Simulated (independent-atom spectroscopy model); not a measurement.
**La₃Os: microprobe k-ratios**

Material: La₃Os, density 8.038 g/cm³ (from a DFT-relaxed cell). Simulated microprobe data: single-scattering Monte Carlo (8000 tracks, Dirac elastic cross sections, Joy-Luo stopping), k-ratios against notional pure-element standards, absorption on the way out, no fluorescence or Coster-Kronig feeding. H to Be give no line.

Beam 10 keV at normal incidence, take-off angle 40°.

| line | mass share (%) | k-ratio | k / mass fraction | escaping fraction | mean depth (nm) |
| --- | --- | --- | --- | --- | --- |
| La Lα | 68.7 | 0.691 | 1.01 | 0.96 | 83 |
| Os Mα | 31.3 | 0.258 | 0.82 | 0.75 | 110 |

Run: 0.37 s of CPU time on 1 thread of Intel(R) Xeon(R) Processor @ 2.60GHz (shared host), peak memory 0.87 GiB. The time includes the standards where they had not yet been cached.
